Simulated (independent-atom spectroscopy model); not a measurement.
# Photoelectron survey of TaBe₃

Material: TaBe₃, density 8.295 g/cm³ (from a DFT-relaxed cell). Simulated survey. Each area is atoms × Dirac-Hartree-Slater cross section × dipole angular factor (unpolarised light) × TPP-2M mean free path, with flat transmission and tabulated elemental binding energies, so there are no chemical shifts. The TPP-2M gap parameter is set to 0, which shortens the paths if the solid is an insulator. Listed are full shells bound by more than 14 eV, with kinetic energy above 150 eV and area above 1 % of the strongest (a doublet is listed only if both partners pass the cuts on binding and kinetic energy, and then whole if its stronger partner passes 1 %); Auger lines and the 2s levels of N, O and F are left out, and shallow levels are bands in real solids.

Input settings:

```yaml
task: "xps"
elements: ["Ta", "Be"]
counts: [1, 3]
density: 8.295   # g/cm^3
photon_energy: 1253.6   # eV
source_analyser_angle: 60   # deg
valence_electrons: 11
tpp_gap_parameter: 0.0   # eV
```

Conditions: photon energy 1253.6 eV, 60° between source and analyser.

```
binding energy (eV)  assignment  relative intensity
               21.6    Ta 4f7/2                73.7
               23.5    Ta 4f5/2                57.9
               32.7    Ta 5p3/2                 9.1
               42.2    Ta 5p1/2                 4.0
               69.7       Ta 5s                 4.4
              111.5       Be 1s                 8.8
              226.4    Ta 4d5/2               100.0
              237.9    Ta 4d3/2                67.6
              400.9    Ta 4p3/2                45.6
              463.4    Ta 4p1/2                16.9
              563.4       Ta 4s                14.2
```

Question: How do the shares of the listed intensity compare with the atomic fractions?

Answer: Ta: 97.8 % of the intensity, 25.0 % of the atoms; Be: 2.2 % of the intensity, 75.0 % of the atoms. Subshell cross sections and mean free paths differ from peak to peak.
